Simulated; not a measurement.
# Kick along a soft mode, then relaxed in K2TaNbO6

All numbers below come from an electronic-structure code, DFT PBE, scalar-relativistic, plane waves, PAW. Settings: plane waves to 420 eV, k-mesh 8×8×4 (Γ-centred), Gaussian smearing 0.05 eV. Spin–orbit coupling is left out, which can shift energies with elements as heavy as these. No spin polarisation. Energies are free energies at this smearing, counted from the undisturbed cell; pressure is positive in compression.

Reference structure (relaxed at this level; it needn't be the usual structure):

```yaml
crystal:
  lattice:
    - [4.02530, 0.00000, 0.00000]
    - [0.00000, 4.02530, 0.00000]
    - [0.00000, 0.00000, 8.05142]
  atoms:
    - { symbol: K, position: [0.50000, 0.50000, 0.25110] }
    - { symbol: K, position: [0.50000, 0.50000, 0.74890] }
    - { symbol: Ta, position: [0.00000, 0.00000, 0.00000] }
    - { symbol: Nb, position: [0.00000, 0.00000, 0.50000] }
    - { symbol: O, position: [0.00000, 0.00000, 0.25000] }
    - { symbol: O, position: [0.00000, 0.00000, 0.75000] }
    - { symbol: O, position: [0.00000, 0.50000, 0.00000] }
    - { symbol: O, position: [0.50000, 0.00000, 0.00000] }
    - { symbol: O, position: [0.00000, 0.50000, 0.50000] }
    - { symbol: O, position: [0.50000, 0.00000, 0.50000] }
```

The atoms are moved along a zone-centre mode of 165i cm⁻¹ (Å):

| atom | ux | uy | uz |
| --- | --- | --- | --- |
| K1 | 0.000 | 0.000 | 0.013 |
| K2 | 0.000 | 0.000 | 0.013 |
| Ta3 | 0.000 | 0.000 | -0.043 |
| Nb4 | 0.000 | 0.000 | -0.056 |
| O5 | 0.000 | 0.000 | 0.150 |
| O6 | 0.000 | 0.000 | 0.150 |
| O7 | 0.000 | 0.000 | 0.121 |
| O8 | 0.000 | 0.000 | 0.121 |
| O9 | 0.000 | 0.000 | 0.102 |
| O10 | 0.000 | 0.000 | 0.102 |

Cell and atoms are then relaxed.

Question: Does the relaxation return to the undisturbed structure?

Answer: No. It ends 4.0 meV/atom below it, nearly level but in another symmetry or volume. The final space group reads P4mm (tolerance 0.01 Å) and the volume changes by 1.43 %.

Final structure:

```
K Ta Nb O
1.0
     4.00783    0.00000    0.00000
     0.00000    4.00783    0.00000
     0.00000    0.00000    8.23805
K Ta Nb O
2 1 1 6
Cartesian
  2.0039 2.0039 2.0853
  2.0039 2.0039 6.1887
  4.0078 0.0000 8.1982
  4.0078 0.0000 4.0716
  4.0078 0.0000 2.2004
  4.0078 0.0000 6.3217
  4.0078 2.0039 0.1205
  2.0039 0.0000 0.1205
  4.0078 2.0039 4.2265
  2.0039 0.0000 4.2265
```

The relaxation, step by step (energy from the first step; small jumps at an unchanged geometry come where the plane waves are selected anew for the new cell):

```
step  ΔE (meV/atom) largest force component (eV/Å) pressure (GPa)
   1            0.0                           1.298            3.43
   2           -9.7                           0.374           -0.50
   3          -10.8                           0.117            0.08
   4          -10.8                           0.067            0.04
   5           -9.6                           0.345           -0.89
   6          -11.0                           0.091           -0.15
   7          -11.1                           0.028           -0.02
   8          -11.1                           0.032            0.02
   9          -11.1                           0.005            0.01
  10          -11.8                           0.005            0.10
  11          -11.7                           0.028           -0.09
  12          -11.8                           0.002           -0.01
  13          -11.8                           0.002            0.00
```

Frames along the relaxation (Å, eV/Å):

```xyz
10
Lattice="4.025 0.000 0.000 0.000 4.025 0.000 0.000 0.000 8.051" Properties=species:S:1:pos:R:3:forces:R:3 pbc="T T T" step=1
K     2.013    2.013    2.034    0.000    0.000    0.031
K     2.013    2.013    6.042    0.000    0.000    0.024
Ta    0.000    0.000   -0.043    0.000    0.000    1.106
Nb    0.000    0.000    3.970    0.000    0.000    1.298
O     0.000    0.000    2.163    0.000    0.000   -1.289
O     0.000    0.000    6.189    0.000    0.000   -1.213
O     0.000    2.013    0.121    0.000    0.000    0.010
O     2.013    0.000    0.121    0.000    0.000    0.010
O     0.000    2.013    4.128    0.000    0.000    0.011
O     2.013    0.000    4.128    0.000    0.000    0.011
10
Lattice="4.021 0.000 0.000 0.000 4.021 0.000 0.000 0.000 8.227" Properties=species:S:1:pos:R:3:forces:R:3 pbc="T T T" step=2
K     2.011    2.011    2.086    0.000    0.000   -0.026
K     2.011    2.011    6.176    0.000    0.000   -0.006
Ta    0.000    0.000   -0.047    0.000    0.000    0.237
Nb    0.000    0.000    4.055    0.000    0.000    0.374
O     0.000    0.000    2.208    0.000    0.000   -0.357
O     0.000    0.000    6.320    0.000    0.000   -0.210
O     0.000    2.011    0.122    0.000    0.000   -0.005
O     2.011    0.000    0.122    0.000    0.000   -0.005
O     0.000    2.011    4.219    0.000    0.000   -0.001
O     2.011    0.000    4.219    0.000    0.000   -0.001
10
Lattice="4.005 0.000 0.000 0.000 4.005 0.000 0.000 0.000 8.256" Properties=species:S:1:pos:R:3:forces:R:3 pbc="T T T" step=4
K     2.003    2.003    2.091    0.000    0.000   -0.026
K     2.003    2.003    6.193    0.000    0.000    0.024
Ta    0.000    0.000   -0.046    0.000    0.000    0.065
Nb    0.000    0.000    4.073    0.000    0.000    0.063
O     0.000    0.000    2.209    0.000    0.000   -0.018
O     0.000    0.000    6.340    0.000    0.000   -0.067
O     0.000    2.003    0.124    0.000    0.000   -0.008
O     2.003    0.000    0.124    0.000    0.000   -0.008
O     0.000    2.003    4.238    0.000    0.000   -0.013
O     2.003    0.000    4.238    0.000    0.000   -0.013
10
Lattice="4.022 0.000 0.000 0.000 4.022 0.000 0.000 0.000 8.139" Properties=species:S:1:pos:R:3:forces:R:3 pbc="T T T" step=5
K     2.011    2.011    2.064    0.000    0.000    0.095
K     2.011    2.011    6.119    0.000    0.000    0.055
Ta    0.000    0.000    0.001    0.000    0.000   -0.227
Nb    0.000    0.000    4.071    0.000    0.000   -0.290
O     0.000    0.000    2.149    0.000    0.000    0.091
O     0.000    0.000    6.212    0.000    0.000    0.345
O     0.000    2.011    0.107    0.000    0.000   -0.030
O     2.011    0.000    0.107    0.000    0.000   -0.030
O     0.000    2.011    4.168    0.000    0.000   -0.004
O     2.011    0.000    4.168    0.000    0.000   -0.004
10
Lattice="4.010 0.000 0.000 0.000 4.010 0.000 0.000 0.000 8.210" Properties=species:S:1:pos:R:3:forces:R:3 pbc="T T T" step=6
K     2.005    2.005    2.082    0.000    0.000    0.005
K     2.005    2.005    6.170    0.000    0.000    0.011
Ta    0.000    0.000   -0.030    0.000    0.000   -0.091
Nb    0.000    0.000    4.067    0.000    0.000   -0.053
O     0.000    0.000    2.185    0.000    0.000    0.067
O     0.000    0.000    6.293    0.000    0.000    0.066
O     0.000    2.005    0.117    0.000    0.000    0.003
O     2.005    0.000    0.117    0.000    0.000    0.003
O     0.000    2.005    4.210    0.000    0.000   -0.005
O     2.005    0.000    4.210    0.000    0.000   -0.005
10
Lattice="4.009 0.000 0.000 0.000 4.009 0.000 0.000 0.000 8.220" Properties=species:S:1:pos:R:3:forces:R:3 pbc="T T T" step=8
K     2.004    2.004    2.083    0.000    0.000    0.000
K     2.004    2.004    6.176    0.000    0.000    0.002
Ta    0.000    0.000   -0.036    0.000    0.000   -0.026
Nb    0.000    0.000    4.066    0.000    0.000    0.032
O     0.000    0.000    2.193    0.000    0.000   -0.017
O     0.000    0.000    6.305    0.000    0.000    0.001
O     0.000    2.004    0.119    0.000    0.000    0.008
O     2.004    0.000    0.119    0.000    0.000    0.008
O     0.000    2.004    4.216    0.000    0.000   -0.004
O     2.004    0.000    4.216    0.000    0.000   -0.004
10
Lattice="4.009 0.000 0.000 0.000 4.009 0.000 0.000 0.000 8.218" Properties=species:S:1:pos:R:3:forces:R:3 pbc="T T T" step=9
K     2.005    2.005    2.083    0.000    0.000    0.000
K     2.005    2.005    6.176    0.000    0.000   -0.001
Ta    0.000    0.000   -0.037    0.000    0.000    0.000
Nb    0.000    0.000    4.066    0.000    0.000    0.001
O     0.000    0.000    2.192    0.000    0.000   -0.002
O     0.000    0.000    6.302    0.000    0.000    0.005
O     0.000    2.005    0.118    0.000    0.000    0.004
O     2.005    0.000    0.118    0.000    0.000    0.004
O     0.000    2.005    4.216    0.000    0.000   -0.005
O     2.005    0.000    4.216    0.000    0.000   -0.005
10
Lattice="4.009 0.000 0.000 0.000 4.009 0.000 0.000 0.000 8.218" Properties=species:S:1:pos:R:3:forces:R:3 pbc="T T T" step=10
K     2.005    2.005    2.083    0.000    0.000    0.000
K     2.005    2.005    6.176    0.000    0.000   -0.001
Ta    0.000    0.000   -0.037    0.000    0.000    0.000
Nb    0.000    0.000    4.066    0.000    0.000    0.001
O     0.000    0.000    2.192    0.000    0.000   -0.003
O     0.000    0.000    6.302    0.000    0.000    0.005
O     0.000    2.005    0.118    0.000    0.000    0.004
O     2.005    0.000    0.118    0.000    0.000    0.004
O     0.000    2.005    4.216    0.000    0.000   -0.005
O     2.005    0.000    4.216    0.000    0.000   -0.005
10
Lattice="4.008 0.000 0.000 0.000 4.008 0.000 0.000 0.000 8.238" Properties=species:S:1:pos:R:3:forces:R:3 pbc="T T T" step=12
K     2.004    2.004    2.085    0.000    0.000    0.001
K     2.004    2.004    6.189    0.000    0.000   -0.001
Ta    0.000    0.000   -0.040    0.000    0.000    0.001
Nb    0.000    0.000    4.072    0.000    0.000    0.001
O     0.000    0.000    2.200    0.000    0.000    0.001
O     0.000    0.000    6.322    0.000    0.000   -0.002
O     0.000    2.004    0.120    0.000    0.000    0.000
O     2.004    0.000    0.120    0.000    0.000    0.000
O     0.000    2.004    4.226    0.000    0.000    0.000
O     2.004    0.000    4.226    0.000    0.000    0.000
10
Lattice="4.008 0.000 0.000 0.000 4.008 0.000 0.000 0.000 8.238" Properties=species:S:1:pos:R:3:forces:R:3 pbc="T T T" step=13
K     2.004    2.004    2.085    0.000    0.000    0.001
K     2.004    2.004    6.189    0.000    0.000   -0.001
Ta    0.000    0.000   -0.040    0.000    0.000    0.001
Nb    0.000    0.000    4.072    0.000    0.000    0.001
O     0.000    0.000    2.200    0.000    0.000    0.001
O     0.000    0.000    6.322    0.000    0.000   -0.002
O     0.000    2.004    0.120    0.000    0.000    0.000
O     2.004    0.000    0.120    0.000    0.000    0.000
O     0.000    2.004    4.226    0.000    0.000    0.000
O     2.004    0.000    4.226    0.000    0.000    0.000
```

Cost: 1 run of about 8 core-minutes, on Arm Neoverse V1 (shared hosts).